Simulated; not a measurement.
**How far is this Sn₂GeO₂ from the hull?**

Theory: DFT PBE, scalar-relativistic, plane waves, PAW. Settings: cutoff 420 eV, Γ-centred meshes spaced at most about 0.3 Å⁻¹, and about 0.25 Å⁻¹ or finer for metals (2π included), Gaussian smearing. No spin polarisation.

The zero of energy is the elements' standard structures at the same level (O₂ as a molecule); no fitted shifts are applied. The references include grey tin.

Temperature and zero-point effects are left out. No dispersion correction is applied, so the spacing and binding between layers, chains or molecules are poorly described (SnO P4/nmm).

The competitors are the elements and 10 reference phases of this chemical system (from databases or known types, among them GeO2, Sn2O, Sn3Ge, Sn3O, Sn3O4, SnGe, SnGe2, SnGeO3), relaxed at the same level; other known phases may be missing.

The candidate was reached from: random cell.

Space group Cmmm (No. 65). a = 4.934 Å, b = 11.104 Å, c = 3.225 Å, α = 90.00°, β = 90.00°, γ = 90.00°
```tsv
atom	site	symmetry	x	y	z
Sn	4j	m2m	0.0000	0.1439	0.5000
Ge	2b	mmm	0.5000	0.0000	0.0000
O	4j	m2m	0.0000	0.3375	0.5000
```

The lowest competing mixture at this composition:

```json
{"phase": "Ge", "space group": "-", "source": "element", "share of atoms": "0.2000", "ΔE_f (eV/atom)": "-0.0032"}
{"phase": "SnO", "space group": "P4/nmm (No. 129)", "source": "COD", "share of atoms": "0.8000", "ΔE_f (eV/atom)": "-1.261"}
```

The lowest database cell of Ge (-0.0032) lies slightly below the reference, hence the non-zero entry.

Question: What are the hull's energy here, the candidate's formation energy and its margin?

Answer: The hull lies at -1.009 eV/atom, the weighted sum of the last column. The candidate has -0.545 eV/atom, which is 0.46 eV/atom above it. The candidate matches no cell in the subsets of the Crystallography Open Database and the Materials Project at hand. The margin is far too high for a likely synthesis.
